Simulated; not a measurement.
NiCl$_{2}$:
```cif
data_Cl2Ni
_chemical_formula_sum 'Ni1 Cl2'
_space_group_name_H-M_alt 'P 1'
_space_group_IT_number 1
_cell_length_a 6.44666
_cell_length_b 6.44666
_cell_length_c 6.44666
_cell_angle_alpha 30.744
_cell_angle_beta 30.744
_cell_angle_gamma 30.744
loop_
_space_group_symop_operation_xyz
  'x, y, z'
loop_
_atom_site_label
_atom_site_type_symbol
_atom_site_fract_x
_atom_site_fract_y
_atom_site_fract_z
_atom_site_occupancy
Ni1 Ni 0.00000 0.00000 0.00000 1
Cl1 Cl 0.26346 0.26346 0.26346 1
Cl2 Cl 0.73654 0.73654 0.73654 1
```
The run started spin-polarised and ended ferromagnetic.

Relaxed with PBEsol.

Question: Give the optical modes at the zone centre with their infrared activity from DFPT, the unnamed program at the PBEsol level (PAW).

Answer: Transverse frequencies, without the LO–TO term; a row sums one degenerate level.

| ω (cm⁻¹) | degeneracy | IR ((D/Å)²/amu) | activity |
|---|---|---|---|
| 174 | 2 | 0.00 | IR-inactive |
| 230 | 2 | 5.33 | IR |
| 259 | 1 | 0.00 | IR-inactive |
| 259 | 1 | 0.34 | IR |

Question: How high does the top mode go among those that the LO–TO term moves?

Answer: 262 cm⁻¹ for q along x, 262 cm⁻¹ for q along y, 266 cm⁻¹ for q along z.

Space group R-3m. The first step of the workflow began from a Materials Project structure, measured or hypothetical; the Crystallography Open Database files this formula in space group No. 166, but the cells were not matched. Whether it is the stable phase at ambient conditions was not checked. Symmetry was held in the PBEsol relaxation; of distortions, only those at the zone centre were tested. The final state is ferromagnetic, chosen from 4 collinear starts compared on coarse meshes (ties went to the first, and starts can fall back to one state), not a proven ground state. No Hubbard U is applied. A crystal of weakly bound layers computed without a dispersion correction: the cell and the soft elastic constants depend strongly on that.

Potentials: the later of the program's two PAW sets.
